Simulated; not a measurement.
**GaH$_{2}$I$_{2}$ in the program, settings compared**

The input file (plane waves):

```yaml
crystal:
  lattice:
    - [-3.88136, 0.0, 2.510865]
    - [3.88136, 0.0, 2.510865]
    - [0.0, 6.880236, 2.510865]
  atoms:
    - { symbol: I, position: [0.10695, 0.10695, 0.27046] }
    - { symbol: I, position: [0.37741, 0.37741, 0.72954] }
    - { symbol: Ga, position: [0.99674, 0.99674, 0.0] }
    - { symbol: H, position: [0.76458, 0.98842, 0.0] }
    - { symbol: H, position: [0.98842, 0.76458, 0.0] }
  symmetry: { tolerance: 0.0003 }
kpoints:
  mp_grid: { grid: [5, 5, 5], shift: [0, 0, 0] }
magnetization:
  spin_polarized: false
scf:
  occupations: { method: fermi_dirac }
hamiltonian:
  pseudopotentials: { kind: paw }
  xc: r2scan
basis:
  ecutwfc: 500
output:
  forces: true
  stress: true
  eigenvalues: true
```

The command:

```bash
dft run input.yaml --threads 1 --pin off --max-ram 2560MiB --backend cpu --events-out ev --progress --plain --runs-dir out
```

Origin of the cell: a known structure type with other elements, at an estimated volume, so it need not be a known compound.

The smearing width isn't typed, so it takes its default of 0.1 eV.

Output of this run (shortened):

```
Pseudopotentials: kind: paw
Pseudopotential: I, paw, valence charge 17, recommended cutoff 500 eV (meta_gga), I.paw
Pseudopotential: Ga, paw, valence charge 13, recommended cutoff 500 eV (meta_gga), Ga.paw
Pseudopotential: H, paw, valence charge 1, recommended cutoff 500 eV (meta_gga), H.paw
Functional definition: r2SCAN
  exchange = r2scan_x(k0 = k0, k1 = k1, a1 = a1)
  correlation = r2scan_c
Crystal: 5 atoms, lattice volume = 134.104 Å³
Basis set: ecut = 500 eV, 3415 PW (Γ), exchange–correlation on 144×144×216 points (64 copies of the dense FFT grid, shifted against one another)
Bands: 30, of which v1, the nominal top of the filled ones, is band 25 counted from 1 (24 counted from 0)
Symmetry: 4 space group operations
[… 10 lines left out …]
Initial density: superposition of atomic densities (neutral atoms: chi_scale 0, normalization atom), corrected by the library's trained network
Functional: x = r2scan, c = r2scan; τ floored in thin density (d = 2e-4 eV/Å³)
SCF iter   1: F=—  HF=-18868.245252 eV  Δρ=8.14e-3  dr2=1.08e-1  dr2_τ=6.82e-2
SCF iter   2: F=—  HF=-18868.123001 eV  Δρ=4.21e-3  dr2=2.44e-2  dr2_τ=7.70e-4  defer=27
SCF iter   3: F=—  HF=-18868.122707 eV  Δρ=2.53e-3  dr2=9.30e-3  dr2_τ=1.94e-4  defer=27
SCF iter   4: F=—  HF=-18868.121692 eV  Δρ=1.79e-3  dr2=5.19e-3  dr2_τ=8.87e-5  defer=27
SCF iter   5: F=—  HF=-18868.121125 eV  Δρ=9.24e-4  dr2=1.35e-3  dr2_τ=2.43e-5  defer=27
[… 2 lines left out …]
SCF iter   8: F=—  HF=-18868.120910 eV  Δρ=1.03e-4  dr2=1.48e-5  dr2_τ=2.47e-7  defer=27
SCF iter   9: F=—  HF=-18868.120909 eV  Δρ=4.83e-5  dr2=2.74e-6  dr2_τ=5.76e-8  defer=27
SCF iter  10: F=—  HF=-18868.120909 eV  Δρ=2.41e-5  dr2=5.82e-7  dr2_τ=1.36e-8  defer=27
SCF iter  11: F=—  HF=-18868.120909 eV  Δρ=8.31e-6  dr2=1.00e-7  dr2_τ=2.06e-9  defer=27
SCF iter  12: F=-18868.120909 eV  HF=-18868.120909 eV  Δρ=2.27e-6  dr2=8.41e-9  dr2_τ=1.67e-10
SCF 1 converged in 12 iterations: F = -18868.120909 eV  dr2 = 8.41e-9
SCF converged after 12 iterations
Free energy (F): -18868.120909 eV
Harris-Foulkes:  -18868.120909 eV  (|F-HF|=2.69e-10)
Internal energy: -18867.966391 eV  (E = F + TS)
E sigma→0 (E₀):  -18868.043650 eV
Entropy (-TS):   -0.154518 eV (-30.904 meV/atom)
Fermi energy:    2.393768 eV
--- Per-component energies (eV) ---
  E_band       = -1022.105488
  E_kinetic    = 537.570754
  E_local      = -7533.147948  (includes V_loc(G=0)·N_el)
  E_nonlocal   = 247.427183
  E_hartree    = 3670.605785
  E_xc         = -330.663188
  E_vxc        = -376.977211  (∫ρ·V_xc dr)
  E_paw        = -11671.253862  (= ΣΔE_a)
  E_vpaw       = -1260.539864  (= ΣTr[D̂ρ^β])
  E_aug_tail   = -0.001443  (compensation charges beyond the density's cutoff)
  E_vtau       = 22.345599  (kinetic-family band-sum trace: ∫τ·v_τ [+ j·A + Jᵃ·Aᵃ] dr)
  E_ewald      = -3787.996709
  E_core_change = -0.506964  (= ΣΔE_core)
  E_smearing   = -0.154518  (= −TS)
  Σ components = -18868.120909   (vs F -18868.120909, Δ=0.00e0)
--- Forces (eV/Å), atoms counted from 1 ---
  atom   1  I      0.000000     4.663652     3.149780
  atom   2  I      0.000000    -4.663652     3.149780
  atom   3  Ga     0.000000     0.000000    20.875970
  atom   4  H     19.385093    -0.000000   -13.587788
  atom   5  H    -19.385093    -0.000000   -13.587788
  max |Σ_I F_I| component: 4.69e-5 eV/Å
--- Stress (GPa, compression-positive) ---
       39.919740       0.000000       0.000000
        0.000000      21.262023       0.000000
        0.000000       0.000000      28.787023
  P = ⅓ Tr σ = 29.9896 GPa (299.896 kbar)
```

The same input was run again with these changes:

1. `scf.occupations.method` fermi_dirac → cold; `scf.occupations.width` default → 0.005; `kpoints.mp_grid.grid` [5, 5, 5] → [4, 4, 4]
2. `basis.xc_grid` default → 2
3. `crystal.symmetry` { tolerance: 0.0003 } → { detect: false }; `basis.ecutwfc` 500 → "600 eV"; `scf.eigensolver.kind` default → davidson
4. `kpoints.mp_grid.grid` [5, 5, 5] → [1, 1, 1]; `scf.max_iter` default → 80

```tsv
run	end	SCF iterations	P (GPa)	max force component (eV/Å)	moment (μB)	ΔE(σ→0) (meV/atom)
base	converged	12	29.99	20.876	–	0
1	converged	17	29.84	20.988	–	3.49
2	converged	12	29.99	20.876	–	0.00
3	converged	11	29.96	20.841	–	-1.75
4	converged	12	38.44	20.370	–	737.27
```

Energies are compared only where functional, datasets, charge and starting cell are the same.

Not properties of the system: run 1 (too coarse or loose: `kpoints.mp_grid.grid` = [4, 4, 4]), run 4 (one k-point for a small cell).

Caveats of the base run: no moments, though an odd count or open d shells may carry them; no spin-orbit coupling, though heavy elements are present; the given cell is far from equilibrium, with atoms too close or a volume far off; the k mesh is coarse if the cell is a metal.

The base run took 32 s on 1 thread of Arm Neoverse V1, with other jobs on the host, peak memory 0.65 GiB, from the program's own first density.
